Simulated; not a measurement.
FeO (rock salt), relaxed and computed with several functionals (plane waves, PAW).

```
functional       a (Å)  ΔH_f (eV/atom)  B₀ by P(V) fit (GPa)
----------  ----------  --------------  --------------------
PBEsol      (withheld)      (withheld)            (withheld)
r²SCAN           4.264           -1.20                   192
PBE              4.309           -0.82                   185
```

What belongs in the gaps?


- PBEsol, a (Å): 4.245
- PBEsol, ΔH_f (eV/atom): -0.82
- PBEsol, B₀ by P(V) fit (GPa): 200

Spin orders computed, not proven ground states: FeO, rock salt with PBEsol ferromagnetic; FeO, rock salt with r²SCAN ferromagnetic; FeO, rock salt with PBE ferromagnetic. All cells were relaxed under the symmetry of their starts (and spin orders); stability against distortions was not tested throughout. No Hubbard U is applied.

Potentials: the later of the program's two PAW sets.

The program is a plane-wave DFT code.

Formation energies count from the lowest solids of the elements computed at the same level, not from gases.
